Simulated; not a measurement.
With the unnamed program at the PBE level (PAW), CaO in the tetragonal phase (P4/nmm; Ca on 2c, O on 2a) relaxes to a = 4.242 Å, c = 3.400 Å. Against the elements it lies at -2.57 eV/atom, with no fitted shifts.

It is gapped at this level: 2.57 eV (indirect). The valence maximum lies on the M–Γ line, 58 % of the way from M and the conduction minimum at Γ. Electrons at the band edge weigh 0.40, 0.43, 0.43 mₑ (principal values). The hole mass is 0.81, 2.6, 2.8 mₑ (principal values).

The bulk modulus is 18.7 GPa.

The start of the workflow was typed in or built on a structure type; neither database checked (COD, Materials Project) lists it. It is not the phase usual at ambient conditions (space group No. 225). The cell was relaxed with PBE under the symmetry of its start; its stability against distortions is not shown here. The references are the lowest solids computed at this level, not always the standard phases (solids in place of the gases).

Potentials: the earlier of the program's two PAW sets.
